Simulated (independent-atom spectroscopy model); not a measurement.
Electron backscattering and penetration of Ba₃Sn₂

Material: Ba₃Sn₂, density 5.312 g/cm³ (from a DFT-relaxed cell). Monte Carlo simulation with 6000 electron tracks, free-atom Dirac elastic cross sections and the Joy-Luo stopping power; no straggling, secondaries or channelling.

Input settings:

```yaml
task: "sem"
elements: ["Ba", "Sn"]
counts: [3, 2]
density: 5.312   # g/cm^3
beam_energy: [3, 10, 20]   # keV
tilt: 45   # deg
```

Beam tilt 45° from the normal.

| beam (keV) | backscatter coefficient | mean exit energy / beam energy | depth holding 99 % of tracks (nm) | median deposition depth (nm) | radius holding 90 % of exits (nm) |
| --- | --- | --- | --- | --- | --- |
| 3 | 0.47 | 0.75 | 100 | 25 | 54 |
| 10 | 0.51 | 0.78 | 580 | 160 | 320 |
| 20 | 0.51 | 0.79 | 1800 | 480 | 960 |

Run: 1.1 s of CPU time on 1 thread of Intel(R) Xeon(R) Processor @ 2.60GHz (shared host), peak memory 0.87 GiB.
